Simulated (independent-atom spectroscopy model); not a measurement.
X-ray reflectivity of ZnO / GaAs / Si

Calculated: specular X-ray reflectivity by Parratt recursion with Névot-Croce roughness and Henke factors; no beam divergence or background; θ is the grazing angle of incidence, not 2θ. Photon energy 10000 eV; layers from the top.

| layer | density (g/cm³) | thickness (nm) | roughness of its top (nm) |
| --- | --- | --- | --- |
| ZnO | 5.08 | 15.5 | 0.94 |
| GaAs | 5.07 | 1.69 | 0.35 |
| Si | 2.33 | substrate | 0.56 |

(θ (°), log₁₀ R): (0.100, -0.04), (0.150, -0.07), (0.200, -0.15), (0.250, -0.40), (0.300, -1.27), (0.350, -1.73), (0.400, -1.74), (0.450, -2.35), (0.500, -2.88), (0.550, -2.63), (0.600, -2.86), (0.650, -3.59), (0.700, -3.62), (0.750, -3.44), (0.800, -3.78), (0.850, -4.71), (0.900, -4.29), (0.950, -4.15), (1.000, -4.61), (1.050, -6.45), (1.100, -4.89), (1.150, -4.76), (1.200, -5.21), (1.250, -6.32), (1.300, -5.41), (1.350, -5.28), (1.400, -5.59), (1.450, -6.07), (1.500, -5.85), (1.550, -5.75), (1.600, -5.94), (1.650, -6.22), (1.700, -6.24), (1.750, -6.22), (1.800, -6.35), (1.850, -6.55), (1.900, -6.66), (1.950, -6.71), (2.000, -6.83), (2.050, -7.00), (2.100, -7.15), (2.150, -7.26), (2.200, -7.39), (2.250, -7.56), (2.300, -7.73), (2.350, -7.89), (2.400, -8.04), (2.450, -8.22), (2.500, -8.40), (2.550, -8.58)

The reflectivity stays below one half from 0.25° on. Away from its ends the grid shows 7 minima deeper than 0.02 in log₁₀ R, and log₁₀ R is -8.6 at 2.55°.
